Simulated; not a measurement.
Li$_{3}$Bi:
```yaml
crystal:
  lattice:
    - [0.00000, 3.35044, 3.35044]
    - [3.35044, 0.00000, 3.35044]
    - [3.35044, 3.35044, 0.00000]
  atoms:
    - { symbol: Li, position: [0.75000, 0.75000, 0.75000] }
    - { symbol: Li, position: [0.25000, 0.25000, 0.25000] }
    - { symbol: Li, position: [0.50000, 0.50000, 0.50000] }
    - { symbol: Bi, position: [0.00000, 0.00000, 0.00000] }
```

Relaxed with r²SCAN. Special points in fractions of this cell's reciprocal vectors: Γ (0.000, 0.000, 0.000); X (0.500, 0.000, 0.500); U (0.625, 0.250, 0.625); K (0.375, 0.375, 0.750); L (0.500, 0.500, 0.500); W (0.500, 0.250, 0.750).

Q: List the band energies nearest the valence-band maximum at these points for r²SCAN in a plane-wave PAW code.

A: In eV from the valence-band maximum; about four levels below and three above (degenerate sets whole), none deeper than 8.9 eV; points with the same levels are listed once.

| k | below | above |
|---|---|---|
| Γ | -0.01 -0.01 -0.01 | 1.56 3.38 3.38 3.38 |
| X | -3.52 -2.23 -2.23 | 0.76 3.31 7.47 7.47 |
| U | -3.22 -3.05 -1.83 | 1.60 4.64 5.69 |
| L | -4.00 -0.69 -0.69 | 2.13 2.59 2.59 |
| W | -2.97 -2.97 -2.55 | 2.89 3.68 5.39 5.39 |

Space group Fm-3m. The first step of the workflow began from a Materials Project structure, measured or hypothetical; the Crystallography Open Database copy checked does not list it. With Li and Bi taken as one species the cell has the higher symmetry Im-3m, so it may be an ordered model of a mixed-site phase. Whether it is the stable phase at ambient conditions was not checked. The cell was relaxed with r²SCAN under the symmetry of its start; whether a distortion lowers the energy is not shown. Scalar-relativistic: spin–orbit coupling is off unless named, which matters more the heavier the elements.

Potentials: the later of the program's two PAW sets.
